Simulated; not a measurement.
In₂Au:
```yaml
crystal:
  lattice:
    - [0.00000, 3.23204, 3.23204]
    - [3.23204, 0.00000, 3.23204]
    - [3.23204, 3.23204, 0.00000]
  atoms:
    - { symbol: In, position: [0.75000, 0.75000, 0.75000] }
    - { symbol: In, position: [0.25000, 0.25000, 0.25000] }
    - { symbol: Au, position: [0.00000, 0.00000, 0.00000] }
```

Relaxed with LDA.

Q: Decompose the optical modes at the zone centre into irreducible representations, and say which are infrared and Raman allowed.

A: Point group m-3m: Γ_opt = T1u + T2g. Infrared: T1u. Raman: T2g.

Q: Assign frequencies (DFPT, LDA in a plane-wave PAW code).

A: T2g 121, T1u 127 cm⁻¹.

Space group Fm-3m (fluorite or antifluorite type). The workflow started from a Materials Project entry (that database holds measured and hypothetical structures alike); the Crystallography Open Database files this formula in space group No. 225, but the cells were not matched. Whether it is the stable phase at ambient conditions was not checked. The LDA relaxation kept the symmetry of its start; of distortions, only those at the zone centre were tested. As this level gives no gap, phonon frequencies hold no LO–TO term and depend on the k-mesh and smearing (Fermi–Dirac, 0.1 eV here). Spin–orbit coupling is left out wherever it is not named.

Potentials: the later of the program's two PAW sets.
